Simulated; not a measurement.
ScCuO2 in space group R-3m (No. 166; Sc on 3b, Cu on 3a, O on 6c), plane-wave PAW PBEsol, all energies at zero smearing, with the estimated change up to a 700 eV cutoff added, with one set of potentials and settings (totals compare only within such a set). Cell of 4 atoms (1 Sc, 1 Cu, 2 O): -9826.381 eV.

```
element                            reference phase  E (eV/atom)
-------  -----------------------------------------  -----------
Sc                   P6_3/mmc, 2 atoms in the cell   -2111.3699
Cu                      Fm-3m, 1 atoms in the cell   -6588.7768
O        C2/m, 4 atoms in the cell, spin-polarised    -558.3554
```

Formation energy per atom, worked out: (-9826.381 − 1×(-2111.3699) − 1×(-6588.7768) − 2×(-558.3554))/4 = -2.381 eV/atom (-230 kJ per mol of atoms), at 0 K, without zero-point energy or fitted corrections.

The workflow started from a Materials Project entry (that database holds measured and hypothetical structures alike); the Crystallography Open Database files this formula in space group No. 166, but the cells were not matched. Its standing as an ambient phase is unchecked. The PBEsol relaxation kept the symmetry of its start; its stability against distortions is not shown here. The run is not spin-polarised. No Hubbard U is applied. The references are the lowest solids computed at this level, not always the standard phases (solids in place of the gases).

Potentials: the later of the program's two PAW sets.
